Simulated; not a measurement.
## CrAs2: settings compared

Input:

```yaml
crystal:
  lattice:
    - [3.708892, 0.0, 0.0]
    - [0.0, 3.708892, 0.0]
    - [0.0, 0.0, 7.596312]
  atoms:
    - { symbol: As, position: [0.0, 0.5, 0.33] }
    - { symbol: As, position: [0.5, 0.0, 0.67] }
    - { symbol: As, position: [0.0, 0.0, 0.0] }
    - { symbol: As, position: [0.5, 0.5, 0.0] }
    - { symbol: Cr, position: [0.0, 0.5, 0.735] }
    - { symbol: Cr, position: [0.5, 0.0, 0.265] }
  symmetry: { tolerance: 0.0003 }
kpoints:
  mp_grid: { grid: [5, 5, 3], shift: [0, 0, 0] }
magnetization:
  spin_polarized: false
scf:
  occupations: { method: methfessel_paxton, width: 0.0653 }
hamiltonian:
  pseudopotentials: { kind: paw }
  xc: r2scan
basis:
  ecutwfc: 500
output:
  forces: true
  stress: true
  eigenvalues: true
```

The command:

```bash
dft run input.yaml --threads 1 --pin off --max-ram 2560MiB --backend cpu --events-out ev --progress --plain --runs-dir out
```

Origin of the cell: a known structure type with other elements, at an estimated volume, so it need not be a known compound.

Output of this run (shortened):

```
Pseudopotentials: kind: paw
Pseudopotential: As, paw, valence charge 15, recommended cutoff 500 eV (meta_gga), As.paw
Pseudopotential: Cr, paw, valence charge 14, recommended cutoff 500 eV (meta_gga), Cr.paw
Functional definition: r2SCAN
  exchange = r2scan_x(k0 = k0, k1 = k1, a1 = a1)
  correlation = r2scan_c
Crystal: 6 atoms, lattice volume = 104.494 Å³
Basis set: ecut = 500 eV, 2683 PW (Γ), exchange–correlation on 120×120×240 points (64 copies of the dense FFT grid, shifted against one another)
Bands: 53, of which v1, the nominal top of the filled ones, is band 44 counted from 1 (43 counted from 0)
Symmetry: 16 space group operations
Space group: P4/nmm (ITA 129), of the structure as read, at distance tolerance 1.4e-3 Å
[… 7 lines left out …]
Initial density: superposition of atomic densities (neutral atoms: chi_scale 0, normalization atom), corrected by the library's trained network
Functional: x = r2scan, c = r2scan; τ floored in thin density (d = 2e-4 eV/Å³)
SCF iter   1: F=—  HF=-26219.522027 eV  Δρ=3.16e-2  dr2=1.09e0  dr2_τ=6.05e-2
SCF iter   2: F=—  HF=-26219.748664 eV  S|Δr|=    0.00e0  Δρ=5.17e-2  dr2=3.40e0  dr2_τ=1.04e-1  defer=28  recentre
SCF iter   3: F=—  HF=-26219.508972 eV  S|Δr|=    0.00e0  Δρ=1.35e-2  dr2=1.67e-1  dr2_τ=4.92e-3  defer=28
SCF iter   4: F=—  HF=-26219.508598 eV  S|Δr|=    0.00e0  Δρ=4.34e-3  dr2=9.65e-3  dr2_τ=7.31e-4  defer=29
SCF iter   5: F=—  HF=-26219.510897 eV  S|Δr|=    0.00e0  Δρ=3.91e-3  dr2=6.77e-3  dr2_τ=6.19e-4  defer=29
SCF iter   6: F=—  HF=-26219.511751 eV  S|Δr|=    0.00e0  Δρ=1.26e-3  dr2=7.60e-4  dr2_τ=4.11e-5  defer=29
SCF iter   7: F=—  HF=-26219.512015 eV  S|Δr|=    0.00e0  Δρ=4.57e-4  dr2=1.07e-4  dr2_τ=6.89e-6  defer=29
SCF iter   8: F=—  HF=-26219.512060 eV  S|Δr|=    0.00e0  Δρ=1.97e-4  dr2=2.63e-5  dr2_τ=8.20e-7  defer=29
SCF iter   9: F=—  HF=-26219.512071 eV  S|Δr|=    0.00e0  Δρ=6.85e-5  dr2=7.39e-6  dr2_τ=1.50e-7  defer=29
SCF iter  10: F=—  HF=-26219.512071 eV  S|Δr|=    0.00e0  Δρ=4.99e-5  dr2=3.54e-6  dr2_τ=6.99e-8  defer=29
SCF iter  11: F=-26219.512071 eV  HF=-26219.512071 eV  S|Δr|=    0.00e0  Δρ=8.60e-6  dr2=9.88e-8  dr2_τ=3.01e-9
SCF 1 converged in 11 iterations: F = -26219.512071 eV  dr2 = 9.88e-8
SCF converged after 11 iterations
Stability not checked: this state was not tested for a lower state beside it, because cold or Methfessel-Paxton smearing, or corrected tetrahedra, fill the levels in a way that the test cannot read (fill_not_monotonic; […]
Free energy (F): -26219.512071 eV
Harris-Foulkes:  -26219.512071 eV  (|F-HF|=2.62e-8)
Internal energy: -26219.508389 eV  (E = F + TS)
E sigma→0 (E₀):  -26219.511151 eV
Entropy (-TS):   -0.003682 eV (-0.614 meV/atom)
Fermi energy:    13.267400 eV
--- Per-component energies (eV) ---
  E_band       = -1305.344955
  E_kinetic    = 1095.728611
  E_local      = -9346.810063  (includes V_loc(G=0)·N_el)
  E_nonlocal   = -2517.651555
  E_hartree    = 4884.969303
  E_xc         = -568.541432
  E_vxc        = -733.149420  (∫ρ·V_xc dr)
  E_paw        = -9797.271057  (= ΣΔE_a)
  E_vpaw       = 383.846846  (= ΣTr[D̂ρ^β])
  E_aug_tail   = 0.000415  (compensation charges beyond the density's cutoff)
  E_vtau       = 42.736617  (kinetic-family band-sum trace: ∫τ·v_τ [+ j·A + Jᵃ·Aᵃ] dr)
  E_ewald      = -9963.558325
  E_core_change = -6.374286  (= ΣΔE_core)
  E_smearing   = -0.003682  (= −TS)
  Σ components = -26219.512071   (vs F -26219.512071, Δ=0.00e0)
--- Forces (eV/Å), atoms counted from 1 ---
  atom   1  As    -0.000000     0.000000     1.772719
  atom   2  As     0.000000     0.000000    -1.772719
  atom   3  As     0.000000     0.000000    -0.000000
  atom   4  As    -0.000000     0.000000     0.000000
  atom   5  Cr    -0.000000     0.000000     1.485319
  atom   6  Cr     0.000000     0.000000    -1.485319
  max |Σ_I F_I| component: 2.22e-16 eV/Å
--- Stress (GPa, compression-positive) ---
       -4.624050      -0.000000       0.000000
       -0.000000      -4.624050       0.000000
        0.000000       0.000000     -14.189763
  P = ⅓ Tr σ = -7.8126 GPa (-78.126 kbar)
```

The same input was run again with these changes:

1. `hamiltonian.xc` r2scan → lda
2. `accuracy` default → medium; `hamiltonian.xc` r2scan → rpbe
3. `scf.initial_density.chi_scale` default → 0.1
4. `scf.mixing.preconditioner` default → ldos; `hamiltonian.dispersion` default → d3bjatm; `kpoints.mp_grid.grid` [5, 5, 3] → [8, 8, 4]

```
 run        end  SCF iterations  P (GPa)  max force component (eV/Å)  moment (μB)  ΔE(σ→0) (meV/atom)
base  converged              11    -7.81                       1.773            –                   0
   1  converged               9   -12.51                       1.536            –                   –
   2  converged               9    -3.08                       1.731            –                   –
   3  converged              14    -7.81                       1.773            –                0.00
   4  converged               9    -9.45                       1.870            –                   –
```

Energies are compared only where functional, datasets, charge and starting cell are the same.

Caveats of the base run: no spin polarisation, so a magnetic state may lie lower; the k mesh is coarse if the cell is a metal.

Run 2: forces of this functional can be a tenth off on datasets made under PBE.

The base run ran for 19 s of wall time on 1 CPU thread(s) of a shared host, from the program's own first density.
